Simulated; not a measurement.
The relaxed structure here is a generated cell of Co: the first start was made by a random draw of sites in a space group, and the end was not matched to a known phase here, so it may be hypothetical. Known forms of Co include space group No. 194.

A relaxed structure of Co. All values below come from PBE (plane waves to 420 eV, PAW, scalar-relativistic).

```cif
data_Co
_chemical_formula_sum 'Co1'
_space_group_name_H-M_alt 'P 1'
_space_group_IT_number 1
_cell_length_a 2.45186
_cell_length_b 2.45186
_cell_length_c 2.30865
_cell_angle_alpha 90.000
_cell_angle_beta 90.000
_cell_angle_gamma 120.000
loop_
_space_group_symop_operation_xyz
  'x, y, z'
loop_
_atom_site_label
_atom_site_type_symbol
_atom_site_fract_x
_atom_site_fract_y
_atom_site_fract_z
_atom_site_occupancy
Co1 Co 0.00000 0.00000 0.00000 1
```

**Question.** Determine the symmetry and give the standard cell with its independent sites.

**Answer.** Space group P6/mmm (No. 191); a = b = 2.452 Å, c = 2.309 Å, α = β = 90.00°, γ = 120.00°

```csv
atom,site,symmetry,x,y,z
Co,1a,6/mmm,0.0000,0.0000,0.0000
```

This is the AFLOW prototype A_hP1_191_a (A_f, simple hexagonal, as in the mercury–tin alloy HgₓSn).

```json
{
 "volume_per_atom": "12.02 Å³",
 "band_gap": "zero (metallic)",
 "Density of states at the Fermi level": "about 1.6 states/eV/atom (0.05 eV Fermi–Dirac broadening, 22×22×20 k-mesh)",
 "magnetic_moment": "net 1.79 μB/atom, ferromagnetic"
}
```

Spin state reached: ferromagnetic (net 1.79 μB/atom), from parallel starting moments; other spin orders were not run from this start.

The run could not lose the symmetry of its start, so the end can be a saddle point.
